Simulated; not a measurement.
# How hard is it to compress?

Screening note. Bulk modulus and its pressure derivative give the pressure that a small compression needs; a soft, simple solid makes a sensitive pressure gauge, a stiff one a good anvil or seat.

MgO serves as the reference. Hydrostatic compression by 3 % of the volume (V₀/V = 1.0309), no change of phase.

Methods, by column: B₀, B₀′: PBEsol, Birch–Murnaghan fit of energy against volume; volume per atom: PBEsol, relaxed cell.

Model: linear estimate = B₀ × compression; P = (B₀/B₀′)[(V₀/V)^B₀′ − 1]; modulus under load = B₀ + B₀′P; relative pressure = P/P_ref.

| crystal | B₀ (GPa) | B₀′ | V (Å³/atom) | linear estimate (GPa) | Murnaghan pressure (GPa) | modulus there (GPa) | pressure (relative) |
|---|---|---|---|---|---|---|---|
| ZnAl2Se4 (I-4, tI14) | 42.9 | 4.8 | 23.53 | 1.3 | 1.406 | 49.6 | 0.28 |
| MgO (rock salt), reference | 157 | 4.1 | 9.36 | 4.7 | 5.089 | 178 | 1.00 |
| ZnAl2Te4 (I-4, tI14) | 34.4 | 5.2 | 29.90 | 1.0 | 1.134 | 40.3 | 0.22 |
| PbSn2Se3 (P-3m1, hP6) | 54.8 | 4.3 | 27.03 | 1.6 | 1.782 | 62.5 | 0.35 |

Runs started from generated or typed cells of the structure named: MgO. Not checked to be the ambient phase: ZnAl2Se4 (I-4, tI14); ZnAl2Te4 (I-4, tI14). No claim is made that these are known or stable phases: PbSn2Se3 (P-3m1, hP6). Spin–orbit coupling is left out unless named.

For ZnAl2Se4 (I-4, tI14), step by step:

1. linear estimate: 42.9 × 3/100 = 1.3 GPa
2. P = (42.9/4.8) × (1.0309^4.8 − 1) = 1.406 GPa
3. modulus there: 42.9 + 4.8 × 1.406 = 49.6 GPa
4. relative pressure: 1.406/5.089 = 0.28

Worked for MgO:

- linear estimate: 157 × 3/100 = 4.7 GPa
- P = (157/4.1) × (1.0309^4.1 − 1) = 5.089 GPa
- modulus there: 157 + 4.1 × 5.089 = 178 GPa

By relative pressure (highest first): MgO (1.00 ± 0.050), PbSn2Se3 (P-3m1, hP6) (0.35 ± 0.018), ZnAl2Se4 (I-4, tI14) (0.28 ± 0.014), ZnAl2Te4 (I-4, tI14) (0.22 ± 0.011). The ± follows from allowances picked for this note (B₀ 5 %, B₀′ 0.4), carried to first order and added in quadrature, each row's own inputs moving alone; ≈ joins neighbours closer than their two ± added in quadrature.

B₀′ is the least certain number of such a fit, often by half a unit. Where several phases of a formula are at hand, those over 0.1 eV/atom above the lowest were not drawn (by r²SCAN where it compared them, else by the largest value; a layered or molecular lowest phase counts only with a dispersion term); other phases could lie lower still. The rows are a sample and no shortlist: familiar crystals first, some related and some not, whatever their agreement with measurement; tables with many equal figures were not kept. Limits of the draw: no layered crystals, B₀′ of 2 to 8; no unfamiliar magnets, and cubic perovskites only if shown or known to be stable. As a rule kept out of such tables: 4f compounds, open-shell compounds run without a Hubbard term, cells found unstable in the tests at hand, cells close to a higher symmetry, and runs set to a pressure or over 12 % in volume from the crystal's fullest run.
